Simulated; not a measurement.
Property card for two-dimensional MoGeN₄Si

MoGeN4Si:
```xyz
7
Lattice="2.9638 0.0000 0.0000 -1.4819 2.5668 0.0000 0.0000 0.0000 41.0000" Properties=species:S:1:pos:R:3 pbc="T T F"
N      1.4819     0.8556    16.8910
Si     0.0000     0.0000    17.3778
N      0.0000     0.0000    19.1289
Mo     0.0000     1.7112    20.3596
N      0.0000     0.0000    21.5860
Ge     0.0000     0.0000    23.4580
N      1.4819     0.8556    24.1090
```
The layer is periodic in x and y and isolated along z.

Method: PBE (plane waves, PAW). Lattice and atoms are relaxed at this level; other levels are named.

### Structure

```
Item                                         Value
-------------------------------------  -----------
In-plane lattice                       a = 2.964 Å
Distance between the outermost nuclei       7.22 Å
```

### Electronic structure

```
Item                                                                                            Value
-------------------------------------------  --------------------------------------------------------
Band gap                                                                           1.33 eV (indirect)
Valence-band maximum                                                                             at Γ
Conduction-band minimum                                                                          at K
Ionisation potential (Kohn–Sham)             5.69 from the upper, 5.20 eV from the lower vacuum level
Electron affinity (Kohn–Sham)                4.36 from the upper, 3.87 eV from the lower vacuum level
Electron effective mass, in the valley at K                                                   0.40 mₑ
Step of the vacuum level across the layer                                                     0.49 eV
```

Space group P3m1 (Janus MA2Z4-type). The layer was typed in or built on a layer type; whether it exists free-standing was not checked. Symmetry was held in the PBE relaxation; whether a distortion lowers the energy is not shown. The run is not spin-polarised. Spin–orbit coupling is left out wherever it is not named.

Potentials: the later of the program's two PAW sets.
